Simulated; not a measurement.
Task: Each is relaxed and computed with plane-wave PAW PBE. Which is the only metal?
A) SiC, Pnma (Si on 4c, C on 4c)
B) SiSe2, Ibam (Se on 8j, Si on 4a)
C) CoLi7Nb7O24Ti, P1 (Pearson symbol aP40)
D) NbSi2, P6/mmm (Nb on 1a, Si on 2d)

Result: D, NbSi2, P6/mmm (Nb on 1a, Si on 2d). NbSi2: metal; SiC: gap 2.54 eV (indirect); SiSe2: gap 2.21 eV (indirect); CoLi7Nb7O24Ti: gap 0.59 eV. Spin orders computed, not proven ground states: CoLi7Nb7O24Ti, P1 (Pearson symbol aP40) ferromagnetic. Constructed cells (a structure type filled with these elements, in neither database checked): NbSi2, P6/mmm (Nb on 1a, Si on 2d). Typed or built starts, not in the databases checked: SiC, Pnma (Si on 4c, C on 4c); CoLi7Nb7O24Ti, P1 (Pearson symbol aP40). Not the usual ambient phase: SiC, Pnma (Si on 4c, C on 4c). Relaxed far from the usual cell of the phase: SiSe2, Ibam (Se on 8j, Si on 4a). Weakly bound layers, chains or molecules computed without a dispersion correction, so cells and soft constants are ill determined: SiSe2, Ibam (Se on 8j, Si on 4a). All cells were relaxed under the symmetry of their starts (and spin orders); stability against distortions was not tested throughout. Rows with no word on spin ran without spin polarisation. No Hubbard U is applied. Scalar-relativistic: spin–orbit coupling is off unless named, which matters more the heavier the elements.

Potentials: the later of the program's two PAW sets.
